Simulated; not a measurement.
Problem. BaO₂ (MoSi2 or CaC2 type, space group No. 139) is relaxed with plane-wave PAW PBEsol. What lattice parameters of the conventional cell result?

Solution. a = 3.774 Å, c = 6.755 Å.

Problem. Give the free coordinates with the occupied sites.

Solution. In one choice of origin and axes:

```csv
atom,site,symmetry,x,y,z
Ba,2a,4/mmm,0.0000,0.0000,0.0000
O,4e,4mm,0.0000,0.0000,0.3912
```

Problem. Is it a metal or does it have a gap at this level?

Solution. A gap of 2.06 eV, direct.

Space group I4/mmm (MoSi2 or CaC2 type). The first step of the workflow began from a Materials Project structure, measured or hypothetical; the Crystallography Open Database files this formula in space group No. 139, but the cells were not matched. Whether it is the stable phase at ambient conditions was not checked. Symmetry was held in the PBEsol relaxation; its stability against distortions is not shown here. Scalar-relativistic: spin–orbit coupling is off unless named, which matters more the heavier the elements.

Potentials: the later of the program's two PAW sets.
